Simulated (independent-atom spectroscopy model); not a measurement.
## Microprobe k-ratios of Na₄Ti₅O₁₂

Material: Na₄Ti₅O₁₂, density 3.723 g/cm³ (from a DFT-relaxed cell). k-ratios are calculated against notional pure-element standards by Monte Carlo with 8000 tracks; absorption is included, secondary fluorescence is not, and H to Be give no line. Absorption of lines under 1 keV comes from tables that are poor there, so their k-ratios are uncertain by tens of per cent; lines near an edge of the matrix are ill-defined too.

Beam 15 keV at normal incidence, take-off angle 40°.

| line | mass share (%) | k-ratio | k / mass fraction | escaping fraction | mean depth (nm) |
| --- | --- | --- | --- | --- | --- |
| Na Kα | 17.6 | 0.0801 | 0.46 | 0.37 | 520 |
| Ti Kα | 45.7 | 0.411 | 0.90 | 0.98 | 410 |
| O Kα | 36.7 | 0.0860 | 0.23 | 0.14 | 540 |

Run: 0.70 s of CPU time on 1 thread of Intel(R) Xeon(R) Processor @ 2.60GHz (shared host), peak memory 0.87 GiB. The time includes the standards where they had not yet been cached.
